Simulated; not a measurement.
A run. Input:

Input:
```yaml
crystal:
  lattice:
    - [2.7343521774, 0.0, 0.0]
    - [-1.3671760887, 2.3680184485, 0.0]
    - [0.0, 0.0, 4.3521884329]
  atoms:
    - { symbol: Tc, position: [0.0, 0.0, 0.0] }
    - { symbol: Ir, position: [0.3333333333, 0.6666666667, 0.5] }
kpoints:
  mp_grid: { grid: [17, 17, 10] }
  band_path:
    path:
      - [[0.0, 0.0, 0.0], [0.5, 0.0, 0.0], [0.3333333333, 0.3333333333, 0.0], [0.0, 0.0, 0.0], [0.0, 0.0, 0.5], [0.5, 0.0, 0.5], [0.3333333333, 0.3333333333, 0.5], [0.0, 0.0, 0.5]]  # Γ-M-K-Γ-A-L-H-A
      - [[0.5, 0.0, 0.5], [0.5, 0.0, 0.0]]  # L-M
      - [[0.3333333333, 0.3333333333, 0.5], [0.3333333333, 0.3333333333, 0.0]]  # H-K
    npoints: 12
hamiltonian:
  xc: r2scan
  pseudopotentials: { kind: paw }
scf:
  n_extra_bands: 8
  convergence: { dr2_threshold: 0.0000000001 }
  occupations: { method: gaussian, width: 0.1 }
checkpoint: { write: metal.run }
output:
  forces: true
  stress: true
  eigenvalues: true
  cutoff_correction: 700 eV
  dos:
    e_range: [-15.0, 12.0]
    de: 0.05
    nscf_kmesh: { grid: [26, 26, 14] }
    projected: { site_lists: { cell: [Ir, Tc] } }
```

Output (shortened):

```
Pseudopotential: Tc, paw, valence charge 15
Pseudopotential: Ir, paw, valence charge 17
Functional definition: r2SCAN
Crystal: 2 atoms, lattice volume = 28.180 Å³
Basis set: ecut = 500 eV, 699 PW (Γ), exchange–correlation on 80×80×128 points (64 copies of the dense FFT grid, shifted against one another)
Bands: 24, of which v1, the nominal top of the filled ones, is band 16 counted from 1 (15 counted from 0)
Symmetry: 12 space group operations
Space group: P-6m2 (ITA 187), of the structure as read, at distance tolerance 3.0e-5 Å
k-points: 198 of 2890 (time reversal used)
SCF iter   1: F=—  HF=-17360.687576 eV  |F-HF|=—  |Δ(HF+E_count)|=         —  Δρ=1.57e-1  dr2=1.88e1  dr2_τ=1.10e0  ethr=3.10e-3  ⟨swp⟩=4.8  Hψ=19803  notcnv=0  defer=15
preconditioner: auto → none
SCF iter   2: F=—  HF=-17358.862151 eV  |F-HF|=—  |Δ(HF+E_count)|=    1.83e0  Δρ=7.23e-2  dr2=2.00e0  dr2_τ=2.29e0  ethr=3.10e-3  ⟨swp⟩=2.6  Hψ=9966  notcnv=0  defer=608
SCF iter   3: F=—  HF=-17358.782213 eV  |F-HF|=—  |Δ(HF+E_count)|=   7.99e-2  Δρ=1.82e-2  dr2=7.44e-2  dr2_τ=1.73e-2  ethr=3.10e-3  ⟨swp⟩=2.6  Hψ=7937  notcnv=0  defer=599
SCF iter   4: F=—  HF=-17358.791198 eV  |F-HF|=—  |Δ(HF+E_count)|=   8.99e-3  Δρ=5.31e-3  dr2=5.10e-3  dr2_τ=7.05e-4  ethr=2.33e-4  ⟨swp⟩=2.4  Hψ=7991  notcnv=0  defer=603
SCF iter   5: F=—  HF=-17358.792860 eV  |F-HF|=—  |Δ(HF+E_count)|=   1.66e-3  Δρ=8.40e-4  dr2=2.04e-4  dr2_τ=2.22e-5  ethr=1.59e-5  ⟨swp⟩=2.1  Hψ=6226  notcnv=0  defer=603
SCF iter   6: F=—  HF=-17358.792870 eV  |F-HF|=—  |Δ(HF+E_count)|=   1.04e-5  Δρ=1.89e-4  dr2=1.16e-5  dr2_τ=1.97e-6  ethr=6.37e-7  ⟨swp⟩=2.4  Hψ=6878  notcnv=0  defer=603
SCF iter   7: F=—  HF=-17358.792872 eV  |F-HF|=—  |Δ(HF+E_count)|=   1.79e-6  Δρ=3.67e-5  dr2=7.50e-7  dr2_τ=7.05e-8  ethr=3.63e-8  ⟨swp⟩=2.5  Hψ=5698  notcnv=0  defer=603
SCF iter   8: F=—  HF=-17358.792872 eV  |F-HF|=—  |Δ(HF+E_count)|=   3.71e-8  Δρ=1.43e-5  dr2=8.12e-8  dr2_τ=1.75e-8  ethr=2.34e-9  ⟨swp⟩=2.2  Hψ=5441  notcnv=0  defer=603
SCF iter  10: F=-17358.792872 eV  HF=-17358.792872 eV  |F-HF|=3.27e-11  |Δ(HF+E_count)|=  5.31e-10  Δρ=3.62e-7  dr2=3.97e-11  dr2_τ=8.11e-12  ethr=1.00e-12  ⟨swp⟩=10.7  Hψ=23014  notcnv=0
SCF 1 converged in 10 iterations: F = -17358.792872 eV  dr2 = 3.97e-11
NSCF: frozen V_eff on 111 k-points
NSCF: frozen V_eff on 560 k-points
SCF converged after 10 iterations
Free energy (F): -17358.792872 eV
Harris-Foulkes:  -17358.792872 eV  (|F-HF|=3.27e-11)
Internal energy: -17358.785053 eV  (E = F + TS)
E sigma→0 (E₀):  -17358.788962 eV
Entropy (-TS):   -0.007820 eV (-3.910 meV/atom)
Estimated correction to a cutoff of 700 eV: -0.005578 eV
Fermi energy:    24.349660 eV
--- Per-component energies (eV) ---
  E_band       = -160.321969
  E_kinetic    = 1246.513133
  E_local      = -2244.685129  (includes V_loc(G=0)·N_el)
  E_nonlocal   = 358.217254
  E_hartree    = 730.397062
  E_xc         = -490.238983
  E_vxc        = -666.157818  (∫ρ·V_xc dr)
  E_paw        = -12543.983425  (= ΣΔE_a)
  E_vpaw       = -358.193585  (= ΣTr[D̂ρ^β])
  E_aug_tail   = -0.000045  (compensation charges beyond the density's cutoff)
  E_vtau       = 43.190110  (kinetic-family band-sum trace: ∫τ·v_τ [+ j·A + Jᵃ·Aᵃ] dr)
  E_ewald      = -4414.444485
  E_core_change = -0.560435  (= ΣΔE_core)
  E_smearing   = -0.007820  (= −TS)
  E_closure    = 0.000000  (closes the sum)
  Σ components = -17358.792872   (vs F -17358.792872, Δ=0.00e0)
  [band-id]    e_kinetic+e_local+e_nonlocal+2·e_hartree+e_vxc+e_vpaw+e_augmentation_tail+e_vtau = -160.321956   (vs E_band -160.321969, Δ=1.31e-5)
--- Forces (eV/Å), atoms counted from 1 ---
  atom   1  Tc     0.00000000     0.00000000     0.00000000
  atom   2  Ir     0.00000000     0.00000000     0.00000000
  max |Σ_I F_I| component: 9.71e-17 eV/Å
--- Stress (GPa, compression-positive) ---
        0.001973       0.000000       0.000000
        0.000000       0.001973       0.000000
        0.000000       0.000000       0.004642
  P = ⅓ Tr σ = 0.0029 GPa (0.029 kbar)
--- Band table (eV; the first three rows and the last of 198) ---
  k-point 0: bands = ["-70.5266", "-44.9037", "-26.8248", "-26.4745", "-26.4745", "-16.2458", "-15.5976", "-15.5976", "14.1190", "17.2484", "20.7751", "20.7751", "21.5885", "22.5152", "22.5152", "22.7277", "22.7277", "24.8447", "25.9658", "25.9658", …
  k-point 1: bands = ["-70.5266", "-44.9039", "-26.8224", "-26.4745", "-26.4745", "-16.2517", "-15.5978", "-15.5978", "14.2234", "17.2962", "20.7372", "20.7372", "21.5180", "22.3223", "22.3223", "22.9851", "22.9851", "24.4529", "25.9747", "25.9747", …
  k-point 2: bands = ["-70.5266", "-44.9044", "-26.8160", "-26.4744", "-26.4744", "-16.2671", "-15.5981", "-15.5981", "14.5164", "17.4343", "20.6547", "20.6547", "21.3166", "22.0720", "22.0720", "23.4119", "23.4119", "23.5224", "25.9719", "25.9719", …
  k-point 197: bands = ["-70.4757", "-44.7285", "-26.9366", "-26.8606", "-26.7176", "-16.3614", "-16.2375", "-16.1031", "18.6207", "18.6768", "19.4387", "19.5412", "20.3704", "21.8143", "22.9255", "23.3276", "25.3656", "26.2094", "32.0669", "32.9593", …
```

Cost: around 90 core-seconds (rough) on shared cores.

The workflow started from a Materials Project entry (that database holds measured and hypothetical structures alike); the Crystallography Open Database copy checked does not list it. With Tc and Ir taken as one species the cell has the higher symmetry P6_3/mmc, so it may be an ordered model of a mixed-site phase. Its standing as an ambient phase is unchecked. Symmetry was held in the r²SCAN relaxation; its stability against distortions is not shown here. No spin polarisation was allowed. Spin–orbit coupling is left out wherever it is not named.

Potentials: the later of the program's two PAW sets.

The program is a plane-wave DFT code.
